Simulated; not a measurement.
### Question
Ga$_{2}$Cu in space group P4/mmm (No. 123; Ga on 2h, Cu on 1a) is relaxed with DFT-r²SCAN with PAW potentials. What lattice parameters of the conventional cell result?

### Answer
a = 2.816 Å, c = 5.735 Å.

### Question
Give the free coordinates with the occupied sites.

### Answer
In one choice of origin and axes:

```
atom  site  symmetry       x       y       z
----  ----  --------  ------  ------  ------
Ga      2h       4mm  0.5000  0.5000  0.2834
Cu      1a     4/mmm  0.0000  0.0000  0.0000
```

The workflow started from a Materials Project entry (that database holds measured and hypothetical structures alike); the Crystallography Open Database files this formula in space group No. 123, but the cells were not matched. Whether it is the stable phase at ambient conditions was not checked. The cell was relaxed with r²SCAN under the symmetry of its start; whether a distortion lowers the energy is not shown. No spin polarisation was allowed. Axis ratios of metals converge slowly with the k-mesh, so a and c are less sure than the volume.

Potentials: the later of the program's two PAW sets.
